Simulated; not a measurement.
**Data sheet: SiC (DFT)**

SiC:
```
CELL_PARAMETERS angstrom
      0.00000     2.01667     2.01667
      2.01667     0.00000     2.01667
      2.01667     2.01667     0.00000
ATOMIC_POSITIONS crystal
  Si 0.00000 0.00000 0.00000
  C  0.50000 0.50000 0.50000
```

Space group Fm-3m (No. 225), rock salt; conventional cell a = b = c = 4.033 Å, α = β = γ = 90.00°.

Method: plane-wave PAW PBEsol. Structure relaxed to zero pressure with the same functional. Other levels are named where they apply.

Cell and energy:

```
Item                                                          Value
-----------------------------------------------------  ------------
Volume per atom                                             8.20 Å³
Density                                                  4.06 g/cm³
Formation energy from the elements (no fitted shifts)  0.39 eV/atom
```

Electronic structure:

```
Property                                                                     Value
------------------------------------  --------------------------------------------
Electronic character                                             metallic (no gap)
Density of states at the Fermi level  0.18 states/eV per atom (mean over ±0.08 eV)
```

Mechanics:

```
Property                                                                      Result
--------------------------------------------  --------------------------------------
Bulk modulus (Birch–Murnaghan fit)                                           257 GPa
Pressure derivative B′                                                           4.4
Elastic constants (relaxed ions, GPa)                C11 = 429, C12 = 173, C44 = 323
Mechanical stability                          stable (all eigenvalues of C positive)
Hill bulk and shear moduli                                           259 and 223 GPa
Young's modulus                                                              520 GPa
Poisson's ratio                                                                 0.17
Debye temperature from the elastic constants                                  1200 K
```

Phonons:

```
Item                                           Result
-----------------------------  ----------------------
Highest zone-centre frequency                420 cm⁻¹
Zone-centre stability          no imaginary mode at Γ
```

This is a known high-pressure phase of the composition, computed here at zero pressure and temperature. Symmetry was held in the PBEsol relaxation. Its formation energy is positive at this level, so the cell may be metastable or incomplete. As this level gives no gap, shear constants depend on the k-mesh and smearing (Fermi–Dirac, 0.1 eV here). As this level gives no gap, phonon frequencies hold no LO–TO term and depend on the k-mesh and smearing (Fermi–Dirac, 0.1 eV here). On the denser mesh and wider smearing of the elastic run this cell carries a stress of 0.3 GPa. The references are the lowest solids computed at this level, not always the standard phases.

Potentials: the earlier of the program's two PAW sets. The files were generated under PBE; for other functionals the program regenerates the frozen cores, and for LDA and PBEsol the local potential too.
